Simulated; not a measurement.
Data:

FeO:
```
FeO
1.0
    0.00000     2.15426     2.15426
    2.15426     0.00000     2.15426
    2.15426     2.15426     0.00000
Fe O
1 1
Cartesian
  0.00000   0.00000   0.00000
  2.15426   2.15426   2.15426
```
The run is spin-polarised.

This is the PBE-relaxed structure.

Q: All from the unnamed program at the PBE level (PAW), unless another level is named. Give the Bader charges.

A: Fe +1.34, O -1.34 e.

Space group Fm-3m (rock salt). The cell was relaxed with PBE under the symmetry of its start. The final state is ferromagnetic, chosen from 3 collinear starts compared on coarse meshes (ties went to the first, and starts can fall back to one state), not a proven ground state. Textbook magnetic order: antiferromagnetic. No Hubbard U is applied.

Potentials: the later of the program's two PAW sets.
